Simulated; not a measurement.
Property card for TaAl

TaAl:
```xyz
2
Lattice="3.1962 0.0000 0.0000 0.0000 3.1962 0.0000 0.0000 0.0000 3.1962" Properties=species:S:1:pos:R:3 pbc="T T T"
Ta     0.0000     0.0000     0.0000
Al     1.5981     1.5981     1.5981
```

Space group Pm-3m (No. 221), CsCl type; conventional cell a = b = c = 3.1962 Å, α = β = γ = 90.00°.

Method: DFT-PBEsol with PAW potentials. Geometry: relaxed at this level of theory. Other levels are named where they apply.

**Cell and energy**

```json
{
 "volume_per_atom": "16.33 Å³",
 "density": "10.57 g/cm³",
 "Formation energy from the elements (no fitted shifts)": "9.6 kJ/mol-atom"
}
```

**Electronic structure**

```json
{
  "electronic_character": "metallic (no gap)",
  "Density of states at the Fermi level": "1.0 states/eV per atom (mean over ±0.08 eV)",
  "Gap with spin–orbit coupling": "none (metallic)"
}
```

**Mechanics**

```json
{
  "Bulk modulus (Birch–Murnaghan fit)": "161 GPa",
  "Pressure derivative B′": "4.0",
  "Elastic constants (relaxed ions, GPa)": "C11 = 2.1, C12 = 242, C44 = 54.4",
  "mechanical_stability": "unstable (C has a negative eigenvalue)"
}
```

**Phonons**

```json
{
 "highest_zone_centre_frequency": "296 cm⁻¹",
 "zone_centre_stability": "no imaginary mode at Γ"
}
```

The start of the workflow was typed in or built on a structure type; neither database checked (COD, Materials Project) lists it. Its standing as an ambient phase is unchecked. The PBEsol relaxation kept the symmetry of its start. No spin polarisation was allowed. As this level gives no gap, shear constants depend on the k-mesh and smearing (Fermi–Dirac, 0.1 eV here). As this level gives no gap, phonon frequencies hold no LO–TO term and depend on the k-mesh and smearing (Fermi–Dirac, 0.1 eV here). The references are the lowest solids computed at this level, not always the standard phases. Scalar-relativistic: spin–orbit coupling is off unless named, which matters more the heavier the elements.

Potentials: the earlier of the program's two PAW sets. The files were generated under PBE; for other functionals the program regenerates the frozen cores, and for LDA and PBEsol the local potential too.
